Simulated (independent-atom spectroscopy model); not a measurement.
**X-ray reflectivity of Ga₂O₃ / Si**

Calculated: specular X-ray reflectivity by Parratt recursion with Névot-Croce roughness and Henke factors; no beam divergence or background; θ is the grazing angle of incidence, not 2θ. Photon energy 6930.3 eV; layers from the top.

| layer | density (g/cm³) | thickness (nm) | roughness of its top (nm) |
| --- | --- | --- | --- |
| Ga₂O₃ | 5.46 | 1.6 | 0.39 |
| Si | 2.33 | substrate | 0.18 |

(θ (°), log₁₀ R): (0.100, -0.01), (0.150, -0.02), (0.200, -0.03), (0.250, -0.08), (0.300, -0.83), (0.350, -1.19), (0.400, -1.44), (0.450, -1.64), (0.500, -1.79), (0.550, -1.93), (0.600, -2.05), (0.650, -2.16), (0.700, -2.25), (0.750, -2.34), (0.800, -2.43), (0.850, -2.51), (0.900, -2.59), (0.950, -2.66), (1.000, -2.73), (1.050, -2.80), (1.100, -2.87), (1.150, -2.94), (1.200, -3.00), (1.250, -3.07), (1.300, -3.13), (1.350, -3.20), (1.400, -3.26), (1.450, -3.32), (1.500, -3.39), (1.550, -3.45), (1.600, -3.52), (1.650, -3.58), (1.700, -3.65), (1.750, -3.72), (1.800, -3.78), (1.850, -3.85), (1.900, -3.92), (1.950, -3.99), (2.000, -4.07), (2.050, -4.14), (2.100, -4.22), (2.150, -4.29), (2.200, -4.37), (2.250, -4.46), (2.300, -4.54), (2.350, -4.63), (2.400, -4.72), (2.450, -4.81), (2.500, -4.91), (2.550, -5.02), (2.600, -5.12), (2.650, -5.24), (2.700, -5.36), (2.750, -5.49), (2.800, -5.62), (2.850, -5.77), (2.900, -5.93), (2.950, -6.11), (3.000, -6.31), (3.050, -6.51)

The reflectivity stays below one half from 0.3° on. Away from its ends the grid shows no minima deeper than 0.02 in log₁₀ R, and log₁₀ R is -6.5 at 3.05°.
